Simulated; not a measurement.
In PBEsol (plane waves, PAW), BaN in the zinc blende structure (F-43m) relaxes to a = 5.952 Å. Ba has 4 nearest neighbours from 2.58 Å (tetrahedral); N has 4 nearest neighbours from 2.58 Å (tetrahedral). Against the elements it lies at 0.15 eV/atom, with no fitted shifts.

Electronic character: metallic (no gap). Gap from PBEsol with spin–orbit coupling: none (metallic).

The bulk modulus is 44.2 GPa. The relaxed-ion elastic constants in GPa are C11 = 45.6, C12 = 42.2, C44 = 9.4. The elastic constants imply a Debye temperature near 114 K. The highest mode at Γ lies at 237 cm⁻¹.

The start of the workflow was typed in or built on a structure type; neither database checked (COD, Materials Project) lists it. Whether it is the stable phase at ambient conditions was not checked. Symmetry was held in the PBEsol relaxation; its stability against distortions is not shown here. Its formation energy is positive at this level, so the cell may be metastable or incomplete. With an odd number of electrons in the cell and no spin polarisation, the count alone makes it a metal. As this level gives no gap, shear constants depend on the k-mesh and smearing (Fermi–Dirac, 0.1 eV here). As this level gives no gap, phonon frequencies hold no LO–TO term and depend on the k-mesh and smearing (Fermi–Dirac, 0.1 eV here). The references are the lowest solids computed at this level, not always the standard phases (solids in place of the gases). Scalar-relativistic: spin–orbit coupling is off unless named, which matters more the heavier the elements.

Potentials: the earlier of the program's two PAW sets. The files were generated under PBE; for other functionals the program regenerates the frozen cores, and for LDA and PBEsol the local potential too.
